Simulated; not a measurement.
## AcOsSi₃ (space group I4mm, from a cell of LaSi3Os)

The computed numbers are results of PBE, scalar-relativistic (no spin polarisation) in a plane-wave PAW code at 600 eV, Γ-centred 10×10×10 mesh, 0.05 eV Gaussian smearing. The datasets are the program's generated set soft_2.

```yaml
crystal:
  lattice:
    - [-2.18834, 2.18834, 5.04102]
    - [2.18834, -2.18834, 5.04102]
    - [2.18834, 2.18834, -5.04102]
  atoms:
    - { symbol: Ac, position: [0.00167, 0.00167, 0.00000] }
    - { symbol: Os, position: [0.65543, 0.65543, 0.00000] }
    - { symbol: Si, position: [0.41714, 0.41714, 0.00000] }
    - { symbol: Si, position: [0.25988, 0.75988, 0.50000] }
    - { symbol: Si, position: [0.75988, 0.25988, 0.50000] }
```

The structure was built from a prototype; whether the compound forms in it isn't claimed.

The cell above was scaled in volume, and shape and atoms were relaxed at each volume within its symmetry. Energies are counted from the cell above.

The cell is relaxed to zero pressure at this level.

```csv
V (Å³/atom),ΔE (meV/atom),P (GPa)
18.25,22.9,7.2
18.54,11.8,5.0
18.93,2.8,2.4
19.31,0.0,0.0
19.70,2.6,-2.1
20.09,10.1,-4.0
20.66,29.2,-6.5
21.24,56.6,-8.6
```

**Question.** What do the points give for the equilibrium volume, the bulk modulus and its pressure derivative (third-order Birch–Murnaghan)?

**Answer.** V0 = 19.31 Å³/atom, B0 = 113 GPa, B0′ = 4.7.

B0·V0 = 112.5 GPa × 19.31 Å³ = 13.56 eV/atom sets the scale: near the minimum ΔE ≈ ½ B0 V0 x², with x = V/V0 − 1, and a pressure of 1.1 GPa squeezes the volume by about 1 %. At the ends of the curve: x = −5.5 % predicts 20.5 meV/atom and the run gives 22.9; x = +10.0 % predicts 67.8 meV/atom and the run gives 56.6. The lopsidedness is anharmonic: atoms resist being pushed together more than being pulled apart.

These numbers lack spin–orbit coupling. The cell is a metal with an odd number of electrons, and spin polarisation wasn't tried.

Wall time of the runs with 5 atoms in the input, where recorded: PBE fixed-volume relaxation (7 runs), 2.1 to 2.7 min each; PBE single point, 4 min. They ran on 4 threads (processor not recorded). Launch command: `dft run input.yaml --threads 4 --pin off --max-ram 6144MiB --backend cpu --events-out ev --progress --plain --runs-dir out`. The times give a sense of scale, and aren't a controlled comparison. The program was a development build.
